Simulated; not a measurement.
## ScH$_{2}$ under strains and displacements

Level of theory: DFT PBE, scalar-relativistic, plane waves, PAW.

Settings: cutoff 420 eV, Γ-centred mesh 14×14×14 on the computed 3-atom cell, Gaussian smearing of 0.10 eV; no spin polarisation.

Reference cell:

```yaml
crystal:
  lattice:
    - [0.00000, 2.39158, 2.39158]
    - [2.39158, 0.00000, 2.39158]
    - [2.39158, 2.39158, 0.00000]
  atoms:
    - { symbol: Sc, position: [0.00000, 0.00000, 0.00000] }
    - { symbol: H, position: [0.25000, 0.25000, 0.25000] }
    - { symbol: H, position: [0.75000, 0.75000, 0.75000] }
```

Each variant moves atoms of this cell by the vectors given, if any (Å), and then applies a symmetric strain (tensor components, Cartesian axes). The reference cell isn't relaxed at this level. Energies are per atom at zero smearing, counted from the lowest variant. Pressure is positive in compression.

1. no strain; moves: Sc1 (-0.169, -0.140, -0.050)
2. strain (xx yy zz yz xz xy, %) -1.73 -2.68 -2.28 -0.48 -0.08 -0.15; moves: Sc1 (-0.025, -0.108, -0.041); H2 (0.076, 0.029, 0.024); H3 (-0.050, 0.078, 0.017)
3. strain (xx yy zz yz xz xy, %) -0.52 -3.93 -3.26 -0.26 -0.11 3.00; moves: Sc1 (0.004, -0.009, -0.007); H2 (0.018, -0.003, 0.032); H3 (-0.021, 0.012, -0.025)

```csv
variant,ΔE (meV/atom),P (GPa),largest force (eV/Å),gap on mesh (eV),space group
1,22.1,1.70,1.66,0,P1
2,17.3,8.22,1.29,0,P1
3,?,?,?,?,?
```

Q: Give the withheld rows.

A:
```csv
variant,ΔE (meV/atom),P (GPa),largest force (eV/Å),gap on mesh (eV),space group
3,0.0,9.08,0.47,0,P1
```

Run times: 3 timed runs behind this (PBE single point; inputs of 3 atoms) took 36 to 39 s of wall time each, on one thread (processor not recorded). Launch command: `dft run input.yaml --threads 1 --pin off --max-ram 1331MiB --backend cpu --events-out ev --progress --plain --runs-dir out`. The program was a development build.
